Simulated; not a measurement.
# Sr in 2 geometries

Method: PBE, scalar-relativistic, point nuclei, basis target 0.25 meV an atom; all-electron full-potential LAPW. Zone sampling is far from converged. The mesh has less symmetry than the crystal, so forces and stress needn't keep the space group. Atoms are numbered as listed.

Cell A: Sr in a generated model structure, space group Fm-3m, 67.28 Å³ an atom. Sampling: 2×4×4 (shift 0.5, 0.5, 0.5) k-points, Fermi–Dirac smearing of 0.05 eV. No spin polarisation.

Lattice vectors (Å):
```
-9.3114  0.0000  9.3114
 0.0000  4.6557  4.6557
-4.6557  4.6557  0.0000
```

```csv
atom,x,y,z (fractional)
Sr1,0.0000,0.0000,0.0000
Sr2,0.1250,0.2500,0.2500
Sr3,0.3750,0.7500,0.7500
Sr4,0.5000,0.0000,0.0000
Sr5,0.6250,0.2500,0.2500
Sr6,0.8750,0.7500,0.7500
```

Cell B: Sr in a generated model structure, strained or displaced out of its symmetry, 67.09 Å³ an atom. Sampling: 1×1×1 Γ-centred k-points, Fermi–Dirac smearing of 0.15 eV. No spin polarisation.

Lattice in Å, fractional positions:
```yaml
crystal:
  lattice:
    - [6.28437, 0.10349, -1.89224]
    - [4.44728, 2.02635, 4.18026]
    - [4.43595, -4.51045, 2.10936]
  atoms:
    - { symbol: Sr, position: [0.33548, 0.15772, 0.61366] }
    - { symbol: Sr, position: [0.52908, 0.34401, 0.78611] }
    - { symbol: Sr, position: [0.02170, 0.82942, 0.28971] }
```

**Question.** Order the cells by pressure, lowest first, and give each cell's largest force.

**Answer.** B: -2.15 GPa, 2.07 eV/Å; A: 0.26 GPa, 0.00 eV/Å.

In full, cell A:

All forces vanish by symmetry or stay under 0.004 eV/Å.

Pressure 0.26 GPa; stress xx yy zz yz xz xy (GPa, compression positive): 0.26 0.26 0.26 -0.06 0.06 0.06.

In full, cell B:

Forces in eV/Å:
```
Sr1 -2.023  0.450  0.043
Sr2  1.485 -0.350  0.106
Sr3  0.538 -0.100 -0.150
```

Pressure -2.15 GPa; stress xx yy zz yz xz xy (GPa, compression positive): -1.51 -1.79 -3.15 1.11 -0.44 -0.76.

Timing: of two timed runs behind this (PBE single point; inputs of 3 to 6 atoms), the shorter took 7 s of wall time and the longer 32 s, on one thread (processor not recorded). Launch command: `dft run in.yaml --backend cpu --pin off --plain --threads 1 --events-out e.ndjson --runs-dir o`. The hosts were shared with other jobs. The program was a development build.
